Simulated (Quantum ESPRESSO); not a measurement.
Na$_{2}$MoO$_{4}$ (Fd-3m) under strain

```
CELL_PARAMETERS angstrom
      0.00000     4.51563     4.51563
      4.51563     0.00000     4.51563
      4.51563     4.51563     0.00000
ATOMIC_POSITIONS crystal
  Na 0.62500 0.62500 0.62500
  Na 0.12500 0.62500 0.62500
  Na 0.62500 0.62500 0.12500
  Na 0.62500 0.12500 0.62500
  Mo 0.00000 0.00000 0.00000
  Mo 0.25000 0.25000 0.25000
  O  0.36365 0.36365 0.36365
  O  0.34095 0.88635 0.88635
  O  0.36365 0.36365 0.90905
  O  0.88635 0.34095 0.88635
  O  0.90905 0.36365 0.36365
  O  0.88635 0.88635 0.88635
  O  0.36365 0.90905 0.36365
  O  0.88635 0.88635 0.34095
```
The cell was made here from a computed Materials Project entry: atoms relaxed in the unchanged cell (PBE without dispersion, pw.x of a modified build of Quantum ESPRESSO, symmetry kept). The parent is Na2MoO4 in Fd-3m; whether this form has been observed was not checked. Stability against distortions was not tested. The run has no spin polarisation.

The last row's change in full: strained by +2 % along the cube axis and by -1 % across it, atoms relaxed (PBE, pw.x of Quantum ESPRESSO); the other rows go along the same path.

Method: field gradients by a PBE PAW density (pw.x of Quantum ESPRESSO, JTH datasets) with the all-electron reconstruction of Petrilli and co-workers, 30 Ha, k-mesh 5×5×5 through Γ. Values are those of the named site's first atom. Cores are frozen. Against all-electron runs on small test molecules, this scheme's |Vzz| missed by +6 % on Mo, −2 to +6 % on O. Na had no test against all-electron runs. Static lattice: thermal averaging is not included.

Unchanged cell: Vzz Mo (a.u.) = 0.000.

Q: How do these values move along the path (axial strain (%): -2, +2)?

A: 
```json
[
 {"axial strain (%)": "-2", "Vzz Mo (a.u.)": "0.201"},
 {"axial strain (%)": "0", "Vzz Mo (a.u.)": "0.000"},
 {"axial strain (%)": "+2", "Vzz Mo (a.u.)": "-0.168"}
]
```

As single numbers, gradients under 0.02 a.u. lie near what cutoff and mesh leave (some 0.003 a.u. in our sweeps); these rows share cutoff and mesh counts, so their differences are steadier.
